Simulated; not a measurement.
RbBi, settings compared

input.yaml:

```yaml
crystal:
  lattice:
    - [4.18044, 0.0, 0.0]
    - [0.0, 4.18044, 0.0]
    - [0.0, 0.0, 4.18044]
  atoms:
    - { symbol: Bi, position: [0.5, 0.5, 0.5] }
    - { symbol: Rb, position: [0.0, 0.0, 0.0] }
  symmetry: { tolerance: 0.0003 }
kpoints:
  mp_grid: { grid: [4, 4, 4], shift: [0, 0, 0] }
magnetization:
  spin_polarized: false
scf:
  occupations: { method: fermi_dirac }
hamiltonian:
  pseudopotentials: { kind: paw }
  xc: pbe
basis:
  ecutwfc: 420
output:
  forces: true
  stress: true
  eigenvalues: true
```

Launch command:

```bash
dft run input.yaml --threads 1 --pin off --max-ram 2560MiB --backend cpu --events-out ev --progress --plain --runs-dir out
```

Origin of the cell: a known structure type with other elements, at an estimated volume, so it need not be a known compound.

The smearing width isn't typed, so it takes its default of 0.1 eV.

Output of this run (shortened):

```
Pseudopotentials: kind: paw
Pseudopotential: Bi, paw, valence charge 15, recommended cutoff 420 eV (normal), Bi.paw
Pseudopotential: Rb, paw, valence charge 9, recommended cutoff 420 eV (normal), Rb.paw
Functional definition: PBE
  exchange = pbe_x(kappa = kappa, mu = beta*pi^2/3)
  correlation = pbe_c(beta = beta)
Crystal: 2 atoms, lattice volume = 73.058 Å³
Basis set: ecut = 420 eV, 1365 PW (Γ), exchange–correlation on 60×60×60 points (8 copies of the dense FFT grid, shifted against one another)
Bands: 16, of which v1, the nominal top of the filled ones, is band 12 counted from 1 (11 counted from 0)
Symmetry: 48 space group operations
Space group: Pm-3m (ITA 221), of the structure as read, at distance tolerance 1.3e-3 Å
k-points: 10 of 64
[… 4 lines left out …]
Initial density: superposition of atomic densities (neutral atoms: chi_scale 0, normalization atom), corrected by the library's trained network
Functional: x = pbe(κ = 0.804, μ = 0.219515), c = pbe(β = 0.066725)
SCF iter   1: F=—  HF=-15663.941679 eV  Δρ=1.10e-3  dr2=1.83e-3
SCF iter   2: F=—  HF=-15663.941193 eV  Δρ=5.12e-4  dr2=2.38e-4
SCF iter   3: F=—  HF=-15663.941226 eV  Δρ=2.31e-4  dr2=4.63e-5
SCF iter   4: F=—  HF=-15663.941276 eV  Δρ=7.72e-5  dr2=2.83e-6
SCF iter   5: F=-15663.941279 eV  HF=-15663.941279 eV  Δρ=8.67e-6  dr2=7.58e-8
SCF iter   6: F=-15663.941279 eV  HF=-15663.941279 eV  Δρ=3.48e-6  dr2=1.40e-8
SCF 1 converged in 6 iterations: F = -15663.941279 eV  dr2 = 1.40e-8
SCF converged after 6 iterations
Free energy (F): -15663.941279 eV
Harris-Foulkes:  -15663.941279 eV  (|F-HF|=9.25e-9)
Internal energy: -15663.879847 eV  (E = F + TS)
E sigma→0 (E₀):  -15663.910563 eV
Entropy (-TS):   -0.061432 eV (-30.716 meV/atom)
Fermi energy:    7.133178 eV
--- Per-component energies (eV) ---
  E_band       = -187.734134
  E_kinetic    = 496.730933
  E_local      = -2110.590476  (includes V_loc(G=0)·N_el)
  E_nonlocal   = 732.267964
  E_hartree    = 649.183731
  E_xc         = -281.848562
  E_vxc        = -281.263145  (∫ρ·V_xc dr)
  E_paw        = -13281.421319  (= ΣΔE_a)
  E_vpaw       = -323.251639  (= ΣTr[D̂ρ^β])
  E_aug_tail   = -0.000434  (compensation charges beyond the density's cutoff)
  E_ewald      = -1868.201685
  E_smearing   = -0.061432  (= −TS)
  Σ components = -15663.941279   (vs F -15663.941279, Δ=0.00e0)
--- Forces (eV/Å), atoms counted from 1 ---
  atom   1  Bi     0.000000     0.000000     0.000000
  atom   2  Rb    -0.000000     0.000000     0.000000
  max |Σ_I F_I| component: 0.0 eV/Å
--- Stress (GPa, compression-positive) ---
        2.629992       0.000000       0.000000
        0.000000       2.629992       0.000000
        0.000000       0.000000       2.629992
  P = ⅓ Tr σ = 2.6300 GPa (26.300 kbar)
```

The same input was run again with these changes:

1. `hamiltonian.xc` pbe → lda; `scf.occupations.width` default → 0.15
2. `scf.algorithm` default → density_mixing; `scf.initial_density.chi_scale` default → 0.3
3. `scf.n_extra_bands` default → 32; `basis.ecutwfc` 420 → "300 eV"
4. `crystal.lattice` scaled; `scf.max_iter` default → 60

```csv
run,end,SCF iterations,P (GPa),max force component (eV/Å),moment (μB),ΔE(σ→0) (meV/atom)
base,converged,6,2.63,0.000,–,0
1,converged,7,-0.14,0.000,–,–
2,converged,7,2.63,0.000,–,0.00
3,converged,6,2.68,0.000,–,45.54
4,converged,11,-0.42,0.000,–,–
```

Energies are compared only where functional, datasets, charge and starting cell are the same.

Not properties of the system: run 3 (too coarse or loose: `basis.ecutwfc` = "300 eV"), run 4 (a lattice typed in bohr).

Caveats of the base run: no spin-orbit coupling, though heavy elements are present; the k mesh is coarse if the cell is a metal.

Run 3: the cutoff lies below the datasets' advice.

The base run ran for 0.8 s on 1 thread of Intel(R) Xeon(R) Platinum 8559C (Emerald Rapids), on a shared host, peak memory 0.43 GiB, from the program's own first density.
